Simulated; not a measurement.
Relaxed MgSe (rock salt):

```
MgSe
1.0
    0.00000     5.47223     5.47223
    2.73611     0.00000     2.73611
    2.73611     2.73611     0.00000
Se Mg
2 2
Direct
  0.00000   0.00000   0.00000
  0.50000   0.00000   0.00000
  0.25000   0.50000   0.50000
  0.75000   0.50000   0.50000
```

Calculation: r2SCAN (plane waves to 500 eV, PAW, scalar-relativistic). k mesh 4×8×8 (Γ-centred), Fermi-Dirac smearing 0.05 eV. MgSe was relaxed with its symmetry unable to fall.

One atom of the cell was then moved (with its periodic images), all else fixed, and the forces (eV/Å) came out as:

```csv
atom,Fx,Fy,Fz
Se1,-0.087,0.006,0.006
Se2,-0.336,-0.006,-0.006
Mg3,0.669,-0.186,-0.186
Mg4,-0.246,0.186,0.186
```

Problem. Which atom was moved, and by which vector (Å)?

Solution. Mg3, by (-0.16, 0.00, 0.00), 0.16 Å in all.

(A displaced cell: forces are minus the slopes of the energy, force constants its curvatures, and phonons follow from these.)
